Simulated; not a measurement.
Input file of a DFT run on RaGa with the program:

```yaml
crystal:
  lattice:
    - [2.5695319804, -6.2245430462, 0.0]
    - [2.5695319804, 6.2245430462, 0.0]
    - [0.0, 0.0, 4.4480339294]
  atoms:
    - { symbol: Ra, position: [0.8542667404, 0.1457332596, 0.25] }
    - { symbol: Ra, position: [0.1457332596, 0.8542667404, 0.75] }
    - { symbol: Ga, position: [0.5503065523, 0.4496934477, 0.25] }
    - { symbol: Ga, position: [0.4496934477, 0.5503065523, 0.75] }
basis:
  ecutwfc: 600
  ecutrho_ratio: 5
kpoints:
  mp_grid: { grid: [4, 4, 4] }
hamiltonian:
  xc: pbesol
scf:
  occupations: { method: gaussian, width: 0.05 }
output:
  forces: true
  stress: true
  eigenvalues: true
relax:
  f_tol: 0.01
  max_steps: 40
  cell: { stress_tol: 0.1, fix: [volume] }
```

This is a trial structure made by placing the elements on a prototype's sites, so it needn't be the stable form.

**Question.** What will the run give?

**Answer.** Energy lowered by 0.5 meV/atom, pressure 0.0 GPa, gap on the mesh zero (metallic) (PBEsol, scalar-relativistic).

What the program printed, in part:

```
Pseudopotentials: kind: paw
Pseudopotential: Ra, paw, valence charge 20, recommended cutoff 540 eV (normal), Ra.paw
Pseudopotential: Ga, paw, valence charge 13, recommended cutoff 420 eV (normal), Ga.paw
Crystal: 4 atoms, lattice volume = 142.285 Å³
Basis set: ecut = 600 eV, 4743 PW (Γ), exchange–correlation on 128×128×80 points (8 copies of the dense FFT grid, shifted against one another)
Bands: 40, of which v1, the nominal top of the filled ones, is band 33 counted from 1 (32 counted from 0)
Symmetry: 8 space group operations
Space group: Cmcm (ITA 63), of the structure as read, at distance tolerance 5.2e-5 Å
k-points: 21 of 64
Initial density: superposition of atomic densities (chi_scale 0.1, normalization cell, long waves kept (reshape's long-wave potential 0.01 eV rms))
Initial wavefunctions: pseudopotential atomic-orbital guess
Functional: x = pbesol(κ = 0.804, μ = 0.12346), c = pbesol(β = 0.046)
```

SCF trace (energy estimate counted from the last row; the run made several SCF loops, for ionic steps, more bands or searches for a lower state, numbered loop.iteration):
```
iteration   ΔE (eV)  density residual (eV)
      1.1    -2.103                 6.70e0
      1.2    -0.288                3.72e-1
      1.3    -0.056                2.72e-1
      1.4   2.6e-03                5.60e-2
      1.5   1.4e-04                1.14e-2
      1.6   1.9e-03                8.04e-4
      1.7   2.0e-03                2.49e-5
      1.8   2.1e-03                3.84e-6
      1.9   2.1e-03                5.86e-7
     1.10   2.1e-03                2.93e-8
      2.1  -5.3e-04                1.86e-3
      2.2  -2.6e-04                8.22e-4
      2.3  -7.8e-05                5.54e-5
        …         …                      …
      3.3     0.000                2.08e-9
      3.4     0.000               6.64e-10
      3.5     0.000               2.44e-10
      3.6     0.000               5.31e-12
```

```
SCF converged after 6 iterations
Free energy (F): -37858.195838 eV
E sigma→0 (E₀):  -37858.193023 eV
Entropy (-TS):   -0.005630 eV (-1.407 meV/atom)
Fermi energy:    9.848212 eV
--- Per-component energies (eV) ---
  E_band       = -1216.653223
  E_kinetic    = 882.006567
  E_local      = -10097.831873  (includes V_loc(G=0)·N_el)
  E_nonlocal   = 1823.389164
  E_hartree    = 4170.505495
  E_xc         = -1325.508523
  E_vxc        = -508.116562  (∫ρ·V_xc dr)
  E_paw        = -26412.955410  (= ΣΔE_a)
  E_vpaw       = -1657.112071  (= ΣTr[D̂ρ^β])
  E_aug_tail   = 0.000452  (compensation charges beyond the density's cutoff)
  E_ewald      = -6899.958464
  E_core_change = 2.162385  (= ΣΔE_core)
  E_smearing   = -0.005630  (= −TS)
--- Forces (eV/Å), atoms counted from 1 ---
  atom   1  Ra     0.00000000     0.00941495     0.00000000
  atom   2  Ra     0.00000000    -0.00941495     0.00000000
  atom   3  Ga     0.00000000    -0.00025938     0.00000000
  atom   4  Ga     0.00000000     0.00025938     0.00000000
--- Stress (GPa, compression-positive) ---
        0.075955       0.000000       0.000000
        0.000000      -0.060492       0.000000
        0.000000       0.000000      -0.045588
  P = ⅓ Tr σ = -0.0100 GPa (-0.100 kbar)
--- Relaxed structure (2 steps of the walk, 2 accepted, 1 SCFs on fresh bases) ---
  F+E_penalty+E_count = -37858.19583778 eV   max|allowed force component| = 9.415e-3 eV/Å   (the final SCF, on the basis selected at the relaxed cell)
  cell:  # Å, volume = 142.2852 Å³
    - [2.57881, -6.22851, 0.0]
    - [2.57881, 6.22851, 0.0]
    - [0.0, 0.0, 4.42922]
  atoms:
    - { symbol: Ra, position: [0.85354, 0.14646, 0.25000] }
    - { symbol: Ra, position: [0.14646, 0.85354, 0.75000] }
    - { symbol: Ga, position: [0.55103, 0.44897, 0.25000] }
    - { symbol: Ga, position: [0.44897, 0.55103, 0.75000] }
```

Total energies depend on the potentials used, so only differences within one code and one set of settings carry meaning.

These numbers lack spin–orbit coupling. The k-mesh is coarse, so small energy differences aren't converged.

Timing: the PBEsol fixed-volume relaxation behind this (4 atoms in its input) took 24 s on 4 threads (processor not recorded). The program was a development build.
